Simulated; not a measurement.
Question: Each is relaxed and computed with r²SCAN in a plane-wave PAW code. Which is the only metal?
(A) GdSF, P4/nmm (S on 2c, F on 2a, Gd on 2c)
(B) SiO2, rutile
(C) TaSiAs, P4/nmm (Ta on 2c, Si on 2a, As on 2c)
(D) NdAs, rock salt

Answer: C, TaSiAs, P4/nmm (Ta on 2c, Si on 2a, As on 2c). TaSiAs: metal; NdAs: gap 0.43 eV (indirect) in this antiferromagnetic r²SCAN run, though the real compound is a semimetal; SiO2: gap 6.51 eV (direct); GdSF: gap 1.44 eV (direct). Caveat: open 4f shells can settle in a state that is not the lowest. Spin orders computed, not proven ground states: NdAs, rock salt antiferromagnetic; GdSF, P4/nmm (S on 2c, F on 2a, Gd on 2c) ferromagnetic. Not the usual ambient phase: SiO2, rutile. Standing as an ambient phase not checked: TaSiAs, P4/nmm (Ta on 2c, Si on 2a, As on 2c); NdAs, rock salt; GdSF, P4/nmm (S on 2c, F on 2a, Gd on 2c). All cells were relaxed under the symmetry of their starts (and spin orders); stability against distortions was not tested throughout. Rows with no word on spin ran without spin polarisation. No Hubbard U is applied. Scalar-relativistic: spin–orbit coupling is off unless named, which matters more the heavier the elements.

Potentials: the later of the program's two PAW sets.
